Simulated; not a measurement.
A comparison from first-principles data. When phonons scatter at every half wavelength, the thermal conductivity falls to a floor that sound speeds and atom density alone fix.

The yardstick is α-quartz SiO2. High-temperature limit of the Cahill–Pohl model. A layer 5 nm thick carries 3 GW/m².

Computed with a plane-wave PAW program. v_l, v_t, Young's modulus: r²SCAN, elastic tensor, Hill average; volume per atom: r²SCAN, relaxed cell; gap: r²SCAN.

Runs started from generated or typed cells of the structure named: MgS; ZnO; CdS. No claim is made that these are known or stable phases: MgZn2O3 (P-3m1, hP6). Spin–orbit coupling is left out unless named; it moves the gap of CdS by under 0.05 eV.

Definitions used: κ_min = k_B n^(2/3)(v_l + 2v_t)/2.48 = 0.5567 (v_l + 2v_t)/V^(2/3); drop = flux × thickness/κ_min; relative value = κ_min/κ_min,ref.

| crystal | v_l (km/s) | v_t (km/s) | V (Å³/atom) | Young's modulus (GPa) | E_g (eV) | κ_min (W/(m·K)) | temperature drop (K) | κ_min (relative) |
|---|---|---|---|---|---|---|---|---|
| α-quartz SiO2, reference | 6.07 | 4.09 | 12.62 | 95.7 | 6.60 | 1.464 | 10 | 1.00 |
| Na2S (anti-fluorite) | 5.51 | 3.24 | 23.00 | 48.7 | 3.09 | 0.536 | 28 | 0.37 |
| MgS (rock salt) | 7.67 | 4.65 | 17.61 | 139 | 3.46 | 1.396 | 11 | 0.95 |
| ZnO (wurtzite) | 6.00 | 2.71 | 11.81 | 115 | 1.24 | 1.226 | 12 | 0.84 |
| MgZn2O3 (P-3m1, hP6) | 7.13 | 3.83 | 9.58 | 223 | 2.62 | 1.825 | 8.2 | 1.25 |
| CdS (zinc blende) | 4.20 | 1.90 | 25.38 | 46.8 | 1.54 | 0.516 | 29 | 0.35 |

### Question
Check the column «κ_min (W/(m·K))» against the rules: one row is wrong, and what depends on it inherits the slip. Find and correct it.

### Answer
The row of Na2S shows 0.536. From its own inputs, κ_min = 0.5567 × (5.51 + 2 × 3.24)/23.00^(2/3) = 0.825 W/(m·K). Carried on: temperature drop: 3 GW/m² × 5 nm/0.825 = 18 K; relative κ_min: 0.825/1.464 = 0.56. The other rows agree with the rules.

With the correction: Ranking by relative κ_min, lowest first: CdS (0.35 ± 0.0078), Na2S (0.56 ± 0.013), ZnO (0.84 ± 0.019), MgS (0.95 ± 0.021), α-quartz SiO2 (1.00 ± 0.022), MgZn2O3 (P-3m1, hP6) (1.25 ± 0.028). The ± follows from allowances picked for this note (v_l 3 %, v_t 3 %, volume per atom 1 %), carried to first order and added in quadrature, each row's own inputs moving alone; ≈ joins neighbours closer than their two ± added in quadrature. 4 of the 5 others clearly beat the reference on this figure.

κ_min estimates the floor for disordered forms near or above the Debye temperature; it is no prediction for the crystal, which as a rule conducts more, and far more where bonds are stiff. Only crystals with gaps over 1.2 eV at this level were drawn, so that electrons carry little heat when undoped. Where several phases of a formula are at hand, those over 0.1 eV/atom above the lowest were not drawn (by r²SCAN where it compared them, else by the largest value; a layered or molecular lowest phase counts only with a dispersion term); other phases could lie lower still. Crystals of Pb, Bi, Tl or Hg, those whose gap spin–orbit coupling moves by over 0.3 eV, and those of Te, I or Sb with no such test at hand were not drawn. The rows are a sample and no shortlist: familiar crystals first, some related and some not, whatever their agreement with measurement; tables with many equal figures were not kept. Limits of the draw: no hydrogen; for moduli and speeds, an anisotropy index under 2.5, no layered crystals; no unfamiliar magnets, and cubic perovskites only if shown or known to be stable. As a rule kept out of such tables: 4f compounds, open-shell compounds run without a Hubbard term, cells found unstable in the tests at hand, cells close to a higher symmetry, and runs set to a pressure or over 12 % in volume from the crystal's fullest run.
